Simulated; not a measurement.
# TiAu

Computed with an electronic-structure code (plane waves, PAW, 500 eV cutoff): r²SCAN, scalar-relativistic, no spin polarisation, Γ-centred 8×12×8 mesh, 0.05 eV Gaussian smearing; PAW files: the program's generated set soft_2.

```yaml
crystal:
  lattice:
    - [4.69093, 0.00000, 0.00000]
    - [0.00000, 2.87454, 0.00000]
    - [0.00000, 0.00000, 4.93460]
  atoms:
    - { symbol: Au, position: [0.25000, 0.50000, 0.31554] }
    - { symbol: Au, position: [0.75000, 0.50000, 0.68446] }
    - { symbol: Ti, position: [0.25000, 0.00000, 0.80793] }
    - { symbol: Ti, position: [0.75000, 0.00000, 0.19207] }
```

The chain of runs began from a structure of the Materials Project database, expanded in volume; all values here are this work's own. Such entries can be computed or ordered models and not known phases.

The run above is the reference. The same cell was run again with other input settings; several of them aren't fit for production, so the rows show the settings' effect and aren't properties of the material.

| keys changed | outcome | ΔE (meV/atom) | P (GPa) | gap on the mesh (eV) | cell moment (μB) | largest force component (eV/Å) | SCF iterations | rough core-seconds | new warnings |
| --- | --- | --- | --- | --- | --- | --- | --- | --- | --- |
| none (reference) | converged | 0.0 | -0.1 | metal | – | 0.001 | – | – | – |
| accuracy: "high"; scf.eigensolver.kind: "davidson"; kpoints.mp_grid.grid: [8, 12, 8] → [3, 4, 3] | converged | -22.0 | 0.2 | metal | – | 0.034 | 12 | 12 | – |
| scf.occupations.width: 0.05 → null; scf.occupations.method: "gaussian" → "tetrahedron_uncorrected"; crystal.symmetry: {"detect": false} | converged | 9.8 | 0.1 | metal | – | 0.007 | 9 | 180 | band table not solved further |
| kpoints.mp_grid.grid: [8, 12, 8] → [6, 10, 6]; scf.eigensolver.kind: "davidson"; basis.precision: "f64" | converged | 1.7 | -0.1 | metal | – | 0.024 | 9 | 40 | – |
| kpoints.mp_grid.grid: [8, 12, 8] → [4, 6, 4] | converged | -2.9 | -0.1 | metal | – | 0.026 | 8 | 11 | – |
| scf.convergence.dr2_threshold: 1e-05; scf.occupations.width: 0.05 → null; scf.occupations.method: "gaussian" → "tetrahedron" | converged | -0.6 | -0.1 | metal | – | 0.018 | 6 | 40 | band table not solved further; force scf threshold loose; stress scf threshold loose; tetrahedron derivatives may miss energy slope |
| crystal.symmetry: {"detect": false} | converged | 0.0 | -0.1 | metal | – | 0.001 | 9 | 230 | – |
| scf.mixing.preconditioner: "kerker_dos" | converged | 0.0 | -0.1 | metal | – | 0.001 | 10 | 50 | – |

ΔE is the energy with the smearing extrapolated to zero. It is left out where the change alters the Hamiltonian or the spin treatment. The varied runs start from atomic densities (corrected by the program's trained start where that serves), with the default search for lower states unless a row changes it.

(1) What happens with these changes: scf.mixing.preconditioner: "kerker_dos"; hamiltonian.hubbard: {"sites": [{"species": "Ti", "l": "d", "u_eff": 8.0}], "double_counting": "fll"}?

Answer:

(1) outcome converged, P (GPa) 30.6, gap on the mesh (eV) metal, largest force component (eV/Å) 0.219, SCF iterations 20, rough core-seconds 120, new warnings filled band counts differ across k points.

Changing scf.mixing.preconditioner only steers the path to self-consistency, so the energy stays within 0.5 meV/atom.

1 further run (cut off, refused for memory, with changed atoms or starts, or in doubt) is left out.

Of the reference: Spin–orbit coupling, which matters for such heavy elements, is left out.

Hardware for the timed runs behind this: 4 threads of Arm Neoverse V2. The hosts were shared, and the program was a development build.
